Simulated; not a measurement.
AlN:
```cif
data_Al4N4
_chemical_formula_sum 'Al4 N4'
_space_group_name_H-M_alt 'Fm-3m'
_space_group_IT_number 225
_space_group_name_Hall '-F 4 2 3'
_cell_length_a 4.03043
_cell_length_b 4.03043
_cell_length_c 4.03043
_cell_angle_alpha 90.000
_cell_angle_beta 90.000
_cell_angle_gamma 90.000
loop_
_atom_site_label
_atom_site_type_symbol
_atom_site_symmetry_multiplicity
_atom_site_Wyckoff_symbol
_atom_site_fract_x
_atom_site_fract_y
_atom_site_fract_z
_atom_site_occupancy
Al1 Al 4 b 0.50000 0.50000 0.50000 1
N1 N 4 a 0.00000 0.00000 0.00000 1
```
(The calculation used a cell of 2 atoms; values per cell refer to that cell.)

Relaxed with HSE06 in a plane-wave PAW code. Indices refer to the conventional cell of Fm-3m, a = b = c = 4.0304 Å, α = β = γ = 90.00°.

Problem. Simulate the powder diffraction pattern (Cu Kα, λ = 1.54184 Å; lines above 1 %) up to 2θ = 90°.

Solution. Simulated powder pattern, Cu Kα, λ = 1.54184 Å (kinematic, ideal powder, no thermal factors, no anomalous dispersion; the 30 strongest lines at most, above 1 %, up to 2θ = 90°):

```
2θ (°)  d (Å)  I/Imax (%)    hkl
------  -----  ----------  -----
38.70   2.327          26  (111)
44.98   2.015         100  (200)
65.50   1.425          57  (220)
78.75   1.215          15  (311)
83.00   1.163          18  (222)
```

This is a known high-pressure phase of the composition, computed here at zero pressure and temperature. Symmetry was held in the HSE06 relaxation; whether a distortion lowers the energy is not shown. The start was a hypothetical cinnabar-type cell, which turned into this rocksalt structure in a first relaxation with PBEsol; the volume per formula unit fell by 17 % from that start.

Potentials: the later of the program's two PAW sets.
